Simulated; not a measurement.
LaN in space group P4/nmm (No. 129; La on 2c, N on 2c), PBEsol (plane waves, PAW), all energies at zero smearing, with the estimated change up to a 700 eV cutoff added, with one set of potentials and settings (totals compare only within such a set). Cell of 8 atoms (4 La, 4 N): -26169.946 eV.

```json
[
 {"element": "La", "reference phase": "P6_3/mmc, 4 atoms in the cell", "E (eV/atom)": "-6161.2767"},
 {"element": "N", "reference phase": "P2_13, 8 atoms in the cell", "E (eV/atom)": "-378.4882"}
]
```

Formation energy per atom, worked out: (-26169.946 − 4×(-6161.2767) − 4×(-378.4882))/8 = -1.361 eV/atom (-131 kJ per mol of atoms), at 0 K, without zero-point energy or fitted corrections.

The start of the workflow was typed in or built on a structure type; the Crystallography Open Database copy checked does not list it. COD files the formula under space group No. 225, so this cell is another polymorph or a model. Whether it is the stable phase at ambient conditions was not checked. The PBEsol relaxation kept the symmetry of its start; its stability against distortions is not shown here. The references are the lowest solids computed at this level, not always the standard phases (solids in place of the gases). Spin–orbit coupling is left out wherever it is not named.

Potentials: the later of the program's two PAW sets.
